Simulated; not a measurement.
TaP:
```
TaP
1.0
   -1.66828     1.66828     5.70522
    1.66828    -1.66828     5.70522
    1.66828     1.66828    -5.70522
Ta P
2 2
Direct
  0.99950   0.49950   0.50000
  0.24950   0.24950   0.00000
  0.41650   0.91650   0.50000
  0.66650   0.66650   0.00000
```

Relaxed with PBE. Special points in fractions of this cell's reciprocal vectors: Γ (0.000, 0.000, 0.000); X (0.000, 0.000, 0.500); P (0.250, 0.250, 0.250); N (0.000, 0.500, 0.000); M (0.500, 0.500, -0.500); S (0.271, 0.729, -0.271); S0 (-0.271, 0.271, 0.271); R (-0.043, 0.043, 0.500); G (0.500, 0.500, -0.043).

List the band energies nearest the Fermi level at these points for the unnamed program at the PBE level (PAW).

In eV from the Fermi level; about four levels below and three above (degenerate sets whole), none deeper than 8.9 eV; points with the same levels are listed once.

```
k                    below                above
-  -----------------------  -------------------
Γ  -2.46 -1.95 -1.63 -1.63       1.03 1.98 2.57
X  -3.25 -3.25 -1.01 -1.01  3.43 3.43 3.60 3.60
P  -3.28 -3.28 -1.00 -1.00  3.43 3.43 3.61 3.61
N  -2.54 -2.38 -1.71 -0.28       0.13 1.50 2.54
M  -2.99 -2.99 -0.93 -0.93  1.47 1.47 2.77 2.77
S  -2.54 -2.52 -1.83 -0.13       0.06 1.93 2.49
R  -3.23 -3.23 -1.03 -1.03  3.17 3.17 3.50 3.50
```

Space group I4_1md. The workflow started from a Materials Project entry (that database holds measured and hypothetical structures alike); the Crystallography Open Database copy checked does not list it. COD files the formula under space group No. 141, so this cell is another polymorph or a model. Whether it is the stable phase at ambient conditions was not checked. The PBE relaxation kept the symmetry of its start; its stability against distortions is not shown here. The run is not spin-polarised. A small band overlap can be real or an error of a semilocal functional. The Fermi level of a semimetal is unsure by some 0.05 eV on such meshes. Spin–orbit coupling is left out wherever it is not named.

Potentials: the later of the program's two PAW sets.
